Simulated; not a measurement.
Q: Ti (bcc (W type), Im-3m) is relaxed with LDA (plane waves, PAW). What lattice parameters of the conventional cell result?

A: a = 3.165 Å.

This is a known high-temperature phase of the composition, computed here at zero pressure and temperature. The cell was relaxed with LDA under the symmetry of its start. At this level the phase is mechanically unstable. No spin polarisation was allowed.

Potentials: the earlier of the program's two PAW sets. The files were generated under PBE; for other functionals the program regenerates the frozen cores, and for LDA and PBEsol the local potential too.
